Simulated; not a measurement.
An input and the part of its output that reports the observables at the nuclei.

The cell is a structure deposited in the COD, relaxed with PBE at fixed cell and then changed (volume scaled by 1.02, ions relaxed).

```yaml
crystal:
  lattice:
    - [2.2402390424, 1.2934026142, 14.0551407081]
    - [-2.2402390424, 1.2934026142, 14.0551407081]
    - [0.0, -2.5868052283, 14.0551407081]
  atoms:
    - { symbol: Bi, position: [0.7141717231, 0.7141717231, 0.7141717231] }
    - { symbol: Bi, position: [0.2858282769, 0.2858282769, 0.2858282769] }
    - { symbol: Bi, position: [0.1466993084, 0.1466993084, 0.1466993084] }
    - { symbol: Bi, position: [0.8533006916, 0.8533006916, 0.8533006916] }
    - { symbol: Te, position: [0.0, 0.0, 0.0] }
    - { symbol: Te, position: [0.4218817704, 0.4218817704, 0.4218817704] }
    - { symbol: Te, position: [0.5781182296, 0.5781182296, 0.5781182296] }
kpoints:
  mp_grid: { grid: [12, 12, 12] }
scf:
  occupations: { method: fermi_dirac, width: 0.05 }
hamiltonian:
  xc: pbe
  pseudopotentials: { kind: paw }
output:
  forces: true
  stress: true
  populations: true
  efg: { quadrupole_moments_barn: { Bi: -0.516 }, contact_densities: true }
relax:
  f_tol: 0.02
  max_steps: 60
```

```sh
dft run input.yaml --threads 1 --pin off --max-ram 3072MiB --backend cpu --events-out ev --progress --plain --runs-dir out
```

The run relaxes the ions first, and the block belongs to the relaxed positions.

Of the output, the block on the nuclei alone is shown; the set-up, the SCF iterations, energies, forces and stress are cut. One atom of each set with nearly equal values is shown.

```
--- PAW observables at the nuclei: V_zz in 10²¹ V/m², potentials from the cell's mean, atoms counted from 1 ---
  atom   1  Bi V_zz =    +0.619775   η = 0.0000   by run symmetry: allowed   C_q = -7.7328 MHz
            electrostatic potential = -17828.913306 V   contact ρ = 17906594.441110 e/Å³
  atom   3  Bi V_zz =    +4.962696   η = 0.0000   by run symmetry: allowed   C_q = -61.9187 MHz
            electrostatic potential = -17829.861693 V   contact ρ = 17906353.973612 e/Å³
  atom   5  Te V_zz =    +6.384823   η = 0.0000   by run symmetry: allowed
            electrostatic potential = -8649.051009 V   contact ρ = 1468745.055328 e/Å³
  atom   6  Te V_zz =    -1.380195   η = 0.0000   by run symmetry: allowed
            electrostatic potential = -8648.873671 V   contact ρ = 1468758.457057 e/Å³
```

The relaxation (3 steps) took 5.9 min of wall time (5.8 min of CPU time) and 2.4 GiB at its peak, on 1 thread of Intel Xeon Platinum 8259CL CPU @ 2.50GHz (Skylake/Cascade Lake) (x86_64; 16 cores open to the job, memory cap 3.0 GiB, no GPU), a shared host with a load of 0.4 a core.

Spin–orbit coupling is left out, which by the program's warning shifts gradients at and beside heavy atoms such as Bi by some per cent, and by up to a factor of two. With a gap of 0.19 eV under a smearing of 0.05 eV the band edges are partly filled, so small gradients can hang on the smearing and the k-mesh.
